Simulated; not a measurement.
Consider the following.

WS$_{2}$:
```cif
data_S4W2
_chemical_formula_sum 'W2 S4'
_space_group_name_H-M_alt 'P63/mmc'
_space_group_IT_number 194
_space_group_name_Hall '-P 6c 2c'
_cell_length_a 3.17171
_cell_length_b 3.17171
_cell_length_c 12.55165
_cell_angle_alpha 90.000
_cell_angle_beta 90.000
_cell_angle_gamma 120.000
loop_
_atom_site_label
_atom_site_type_symbol
_atom_site_symmetry_multiplicity
_atom_site_Wyckoff_symbol
_atom_site_fract_x
_atom_site_fract_y
_atom_site_fract_z
_atom_site_occupancy
W1 W 2 c 0.33333 0.66667 0.25000 1
S1 S 4 f 0.66667 0.33333 0.12567 1
```

This is the r²SCAN+D4-relaxed structure.

Task: All from r²SCAN+D4 (plane waves, PAW), unless another level is named. Estimate the Bader charges.

Result: W +1.46, S -0.73 e.

Space group P6_3/mmc. The cell was relaxed with r²SCAN+D4 under the symmetry of its start. The run is not spin-polarised. Spin–orbit coupling is left out wherever it is not named.

Potentials: the later of the program's two PAW sets.
